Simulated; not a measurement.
Relaxed MgCl2 (CdI2 type):

```
CELL_PARAMETERS angstrom
      3.56521     0.00000     0.00000
     -1.78260     3.08756     0.00000
      0.00000     0.00000    11.37844
ATOMIC_POSITIONS crystal
  Mg 0.00000 0.00000 0.00000
  Mg 0.00000 0.00000 0.50000
  Cl 0.33333 0.66667 0.11970
  Cl 0.33333 0.66667 0.61970
  Cl 0.66667 0.33333 0.38030
  Cl 0.66667 0.33333 0.88030
```

The atoms are displaced by Q × the pattern below (from a DFPT mode at A = (0.0, 0.0, 0.5), largest move 1; Q in Å), at fixed cell. (q is in reciprocal vectors of the primitive cell; the cell shown is doubled to hold the pattern.)

| atom | x | y | z |
|---|---|---|---|
| Mg1 | 0.000 | 0.000 | 1.000 |
| Mg2 | 0.000 | 0.000 | -1.000 |
| Cl3 | 0.000 | 0.000 | -0.348 |
| Cl4 | 0.000 | 0.000 | 0.348 |
| Cl5 | 0.000 | 0.000 | 0.348 |
| Cl6 | 0.000 | 0.000 | -0.348 |

Method: LDA (plane waves to 420 eV, PAW, scalar-relativistic). k mesh 11×11×3 (Γ-centred), Fermi-Dirac smearing 0.05 eV. The energy includes the smearing's −TS. MgCl2 was relaxed with its symmetry unable to fall. ΔE is measured from the undisplaced structure.

```tsv
Q (Å)	ΔE (meV/cell)
-0.280	1490
-0.187	676
-0.093	171
0.000	0
0.093	171
0.187	676
0.280	1490
```

Problem. Which DFPT wavenumber at A = (0.0, 0.0, 0.5) belongs to this mode?
(A) 160 cm⁻¹
(B) 29 cm⁻¹
(C) 236 cm⁻¹
(D) 404 cm⁻¹

Solution. D, 404 cm⁻¹. The curvature of the scan gives 404 cm⁻¹

(For displaced atoms, the force is minus the slope of the energy, and its curvature is a force constant, which sets phonon frequencies.)
